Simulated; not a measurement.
# MgPd: a sublattice moved along a line

Level of theory: DFT PBE, scalar-relativistic, plane waves, PAW. Settings: plane waves to 420 eV, k-mesh 16×16×16 (Γ-centred), Gaussian smearing 0.15 eV. No spin polarisation. Energies are free energies at this smearing, counted from the undisturbed cell; pressure is positive in compression.

Zero of the scan (as given, not relaxed at this level; it stands at 2.5 GPa, and it needn't be the usual structure):

```xyz
2
Lattice="3.1600 0.0000 0.0000 0.0000 3.1600 0.0000 0.0000 0.0000 3.1600" Properties=species:S:1:pos:R:3 pbc="T T T"
Mg    0.0000    0.0000    0.0000
Pd    1.5800    1.5800    1.5800
```

Every Pd atom is moved by x along the Cartesian unit vector (-0.577, -0.577, -0.577); the cell and all other atoms stay fixed. The cell is metallic on the mesh throughout.

```json
{"x (Å)": "-0.5000", "ΔE (meV/cell)": "677.9"}
{"x (Å)": "-0.2500", "ΔE (meV/cell)": "143.7"}
{"x (Å)": "0.0000", "ΔE (meV/cell)": "0.0"}
{"x (Å)": "0.1250", "ΔE (meV/cell)": "34.5"}
{"x (Å)": "0.3750", "ΔE (meV/cell)": "346.4"}
{"x (Å)": "0.4375", "ΔE (meV/cell)": "493.0"}
```

By symmetry 0.5000 repeats -0.5000, -0.3750 repeats 0.3750, 0.2500 repeats -0.2500, -0.1250 repeats 0.1250 in energy, with the opposite slope along the path.

Cost: 6 of the runs behind this (PBE single point; inputs of 2 atoms) took 4.4 to 21 s of wall time each (median 19 s), on one thread (processor not recorded). The program was a development build.
